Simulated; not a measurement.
## Al2Ni3Pt3: course of a relaxation

Theory: DFT PBE, scalar-relativistic, plane waves, PAW. (420 eV cutoff, 8×8×8 k-mesh, Gaussian smearing of 0.10 eV, collinear spin)

What was changed: 3 of 6 Pt sites taken by Ni, cell and atoms relaxed.

Spin-orbit coupling is left out, which matters for the bands and energies of heavy elements.

Command:

```bash
dft run input.yaml --threads 1 --pin off --max-ram 2560MiB --backend cpu --events-out ev --progress --plain --runs-dir out
```

Input:

```yaml
crystal:
  lattice:
    - [-3.7432439013, 3.7432439013, 0.0]
    - [0.0, 3.7432439013, -3.7432439013]
    - [-3.7432439013, 0.0, -3.7432439013]
  atoms:
    - { symbol: Al, position: [0.0, 0.0, 0.0] }
    - { symbol: Al, position: [0.5, 0.5, 0.5] }
    - { symbol: Ni, position: [0.5, 0.0, 0.5], spin: 0.3 }
    - { symbol: Pt, position: [0.0, 0.5, 0.0] }
    - { symbol: Pt, position: [0.0, 0.5, 0.5] }
    - { symbol: Pt, position: [0.5, 0.0, 0.0] }
    - { symbol: Ni, position: [0.0, 0.0, 0.5], spin: 0.3 }
    - { symbol: Ni, position: [0.5, 0.5, 0.0], spin: 0.3 }
basis:
  ecutwfc: 420
kpoints:
  mp_grid: { grid: [8, 8, 8] }
hamiltonian:
  xc: pbe
scf:
  occupations: { method: gaussian, width: 0.1 }
output:
  forces: true
  stress: true
  eigenvalues: true
  populations: true
magnetization:
  spin_polarized: true
relax:
  adjacent_minimum: "off"
  f_tol: 0.015
  max_steps: 60
  cell: { stress_tol: 0.15 }
```

F is the free energy. Steps run on the plane waves of an earlier cell, but the last one, and at times one on the way, on a freshly chosen basis, so a repeated geometry can differ a little in energy.

Steps:

| step | F − F(1) (eV) | largest force component (eV/Å) | V (Å³/atom) | P (GPa) |
| --- | --- | --- | --- | --- |
| 1 | 0.0000 | 0.000 | 13.112 | 3.89 |
| 2 | -0.0993 | 0.000 | 13.397 | -0.85 |
| 3 | -0.1117 | 0.000 | 13.344 | -0.12 |
| 4 | -0.1124 | 0.000 | 13.333 | 0.02 |
| 5 | -0.1133 | 0.000 | 13.333 | 0.02 |

Relaxed structure:

```
CELL_PARAMETERS angstrom
-3.81857 3.61601 0.00000
0.00000 3.61601 -3.86244
-3.81857 0.00000 -3.86244
ATOMIC_POSITIONS crystal
Al 0.00000 0.00000 0.00000
Al 0.50000 0.50000 0.50000
Ni 0.50000 0.00000 0.50000
Pt 0.00000 0.50000 0.00000
Pt 0.00000 0.50000 0.50000
Pt 0.50000 0.00000 0.00000
Ni 0.00000 0.00000 0.50000
Ni 0.50000 0.50000 0.00000
```

It takes space group Fmmm (No. 69, orthorhombic). The conventional cell has a = 7.232 Å, b = 7.637 Å, c = 7.725 Å, α = 90.00°, β = 90.00°, γ = 90.00°. Around Al (site symmetry 2/m) lie 6 Pt at 2.63 to 2.65 Å and 6 Ni at 2.65 to 2.72 Å. Ni (site symmetry mmm) has 4 Ni at 2.63 Å and 4 Al at 2.65 Å and 4 Pt at 2.72 Å as nearest neighbours. Pt (site symmetry mmm) is surrounded by 4 Ni at 2.63 Å and 4 Al at 2.65 Å and 4 Pt at 2.72 Å. Around Pt (site symmetry 2/m) lie 4 Al at 2.63 Å and 6 Ni at 2.65 to 2.72 Å and 2 Pt at 2.72 Å. Ni (site symmetry 2/m) has 2 Ni at 2.63 Å and 6 Pt at 2.63 to 2.65 Å and 4 Al at 2.72 Å as nearest neighbours.

The run converged. The run took 11 min on 1 thread of Arm Neoverse V1 (shared host), peak memory 1.1 GiB.